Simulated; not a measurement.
Property card for Pd

Pd:
```
Pd
1.0
    2.73594     0.00000     0.00000
   -1.36797     2.36940     0.00000
    0.00000     0.00000     9.00519
Pd
4
Direct
  0.00000   0.00000   0.00000
  0.00000   0.00000   0.50000
  0.33333   0.66667   0.25000
  0.66667   0.33333   0.75000
```
The run started spin-polarised and ended ferromagnetic.

Space group P6_3/mmc (No. 194), dhcp (α-La type); conventional cell a = 2.7359 Å, b = 2.7359 Å, c = 9.0052 Å, α = 90.00°, β = 90.00°, γ = 120.00°.

Method: the unnamed program at the PBEsol level (PAW). The cell and atoms are relaxed at this level. Other levels are named where they apply.

### Cell and energy

Volume per atom: 14.59 Å³
Density: 12.11 g/cm³

### Electronic structure

- Electronic character = metallic (no gap)
- Density of states at the Fermi level = 2.2 states/eV per atom (mean over ±0.08 eV)

### Magnetism

- Magnetic order: ferromagnetic
- Net moment: 0.26 μB per atom

### Mechanics

- Bulk modulus (Birch–Murnaghan fit): 199 GPa
- Pressure derivative B′: 5.5
- Elastic constants (relaxed ions, GPa): C11 = 283, C12 = 179, C13 = 146, C33 = 314, C44 = 44.7
- Mechanical stability: stable (all eigenvalues of C positive)
- Hill bulk and shear moduli: 202 and 54.1 GPa
- Young's modulus: 149 GPa
- Poisson's ratio: 0.38
- Debye temperature from the elastic constants: 291 K

The first step of the workflow began from a Materials Project structure, measured or hypothetical; the Crystallography Open Database copy checked does not list it. It is not the phase usual at ambient conditions (space group No. 225). The cell was relaxed with PBEsol under the symmetry of its start; whether a distortion lowers the energy is not shown. Magnetic state: ferromagnetic, the only order run, not a proven ground state. As this level gives no gap, shear constants depend on the k-mesh and smearing (Fermi–Dirac, 0.1 eV here). Axis ratios of metals converge slowly with the k-mesh, so a and c are less sure than the volume. Scalar-relativistic: spin–orbit coupling is off unless named, which matters more the heavier the elements.

Potentials: the later of the program's two PAW sets.
